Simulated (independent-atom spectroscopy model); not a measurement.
Electron backscattering and penetration of PrInCu

Material: PrInCu, density 7.717 g/cm³ (from a DFT-relaxed cell). Monte Carlo simulation with 6000 electron tracks, free-atom Dirac elastic cross sections and the Joy-Luo stopping power; no straggling, secondaries or channelling.

Input settings:

```yaml
task: "sem"
elements: ["Pr", "In", "Cu"]
counts: [1, 1, 1]
density: 7.717   # g/cm^3
beam_energy: [10, 15, 50]   # keV
tilt: 60   # deg
```

Beam tilt 60° from the normal.

```
beam (keV)  backscatter coefficient  mean exit energy / beam energy  depth holding 99 % of tracks (nm)  median deposition depth (nm)  radius holding 90 % of exits (nm)
        10                     0.57                            0.80                                370                            95                                210
        15                     0.58                            0.81                                700                           180                                400
        50                     0.60                            0.82                               5100                          1300                               2800
```

Run: 1.9 s of CPU time on 1 thread of Intel(R) Xeon(R) Processor @ 2.60GHz (shared host), peak memory 0.87 GiB.
